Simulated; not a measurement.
KF (rock salt, Fm-3m) at seven volumes, plane-wave PAW r²SCAN, scaled uniformly. One row is withheld.

```tsv
V (Å³/atom)	P (GPa)	gap on the k-mesh (eV)
17.116	4.20	7.45
17.681	2.54	7.26
18.245	1.16	7.08
18.809	0.00	6.91
19.373	-0.97	6.75
19.938	?	?
20.502	-2.46	6.47
```

Task: Fit the shown pressures and predict the withheld one.

Result: Third-order Birch–Murnaghan: P = (3/2)B₀(x^(7/2) − x^(5/2))[1 + (3/4)(B′ − 4)(x − 1)] with x = (V₀/V)^(2/3). Least squares on the six rows gives V₀ = 18.809 Å³/atom, B₀ = 35.28 GPa, B′ = 4.92. At V = 19.938, x = 0.9619 and P = -1.78 GPa. The run itself gave -1.78 GPa.

Task: Do the same for the gap.

Result: A parabola in y = ln(V/V₀) gives E_g = 6.91 + (-5.4)y + (3)y² eV; at y = 0.0583 that is 6.61 eV. The run gave 6.60 eV.

The r²SCAN relaxation kept the symmetry of its start.

Potentials: the earlier of the program's two PAW sets. The files were generated under PBE; for other functionals the program regenerates the frozen cores, and for LDA and PBEsol the local potential too.
